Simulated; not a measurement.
From formation energies to a reaction energy: Cd2SeS

Computed with DFT PBE, scalar-relativistic, plane waves, PAW. All cells share a 420 eV cutoff and Γ-centred k meshes spaced at most about 0.3 Å⁻¹ (about 0.25 or finer for metals, 2π included). No spin polarisation.

Formation energies are uncorrected and refer to the elements' standard structures at the same level.

All energies are static (0 K, no zero-point motion). The reference forms of S and Se are held partly by dispersion forces, which this level lacks.

A trial structure of Cd2SeS (reached from: random cell; relaxed: space group P4/mmm (No. 123), a = 5.180 Å, c = 3.527 Å) has a formation energy of -0.119 eV/atom. At its composition the lowest mixture among the elements and 6 reference phases computed alike (others may be missing) consists of these:

```tsv
phase	source	ΔE_f (eV/atom)
CdS (P6_3mc)	COD	-0.660
CdSe (F-43m)	Materials Project	-0.633
```

Question: Write the balanced decomposition and find its energy per atom, per formula unit and per mole of formula units.

Answer: Balancing Cd, Se and S gives Cd2SeS → CdS + CdSe. The left side holds 4 atoms, and the products take 2/4 (CdS) and 2/4 (CdSe) of them. The mixture therefore lies at 2/4 × (-0.660) + 2/4 × (-0.633) = -0.647 eV/atom. The reaction energy is -0.647 − (-0.119) = -0.528 eV/atom. Times 4 atoms that is -2.112 eV per Cd2SeS, and times 96.485 it is -204 kJ per mole of Cd2SeS. Decomposition is downhill, so the trial structure is unstable against this mixture.
